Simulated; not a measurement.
SrO:
```
CELL_PARAMETERS angstrom
      4.14812     0.00000     0.00000
     -2.07406     3.59237     0.00000
      0.00000     0.00000    31.00000
ATOMIC_POSITIONS crystal
  Sr 0.33333 0.66667 0.45839
  O  0.66667 0.33333 0.46238
  O  0.33333 0.66667 0.53762
  Sr 0.66667 0.33333 0.54161
```
Free-standing layer in the xy plane with vacuum along z and no interaction between images.

Relaxed with r²SCAN+D4. The unnamed program at the r²SCAN+D4 level (PAW) gives a gap of 2.44 eV.

Q: What gap does HSE06 give on the same cell (PAW)?

A: 3.07 eV, 0.63 eV more. The hybrid was solved on a coarser mesh and at special points; its gap is the smallest among all of these.

```json
[
 {"k": "Γ", "v1 r²SCAN+D4": "-0.70", "c1 r²SCAN+D4": "2.44", "v1 HSE06": "-0.66", "c1 HSE06": "3.07"},
 {"k": "M", "v1 r²SCAN+D4": "-0.20", "c1 r²SCAN+D4": "4.80", "v1 HSE06": "…", "c1 HSE06": "…"},
 {"k": "K", "v1 r²SCAN+D4": "0.00", "c1 r²SCAN+D4": "4.56", "v1 HSE06": "…", "c1 HSE06": "…"}
]
```

Q: Top valence (v1) and lowest conduction level (c1) in eV from each method's valence maximum (which need not be a listed point): supply the withheld HSE06 values.

A: 
- K, v1 HSE06: 0.00
- K, c1 HSE06: 5.52
- M, v1 HSE06: -0.21
- M, c1 HSE06: 5.56

Cost on shared cores: the r²SCAN+D4 run (SCF on a 12×12×1 mesh, then bands and DOS) roughly 2.6 core-minutes, the HSE06 run (SCF on 6×6×1, then a few points) about 9 core-minutes (a rough figure); the tasks are unlike.

Space group P-3m1. The layer was typed in or built on a layer type; whether it exists free-standing was not checked. The cell was relaxed with r²SCAN+D4 under the symmetry of its start; whether a distortion lowers the energy is not shown. Scalar-relativistic: spin–orbit coupling is off unless named, which matters more the heavier the elements.

Potentials: the later of the program's two PAW sets.
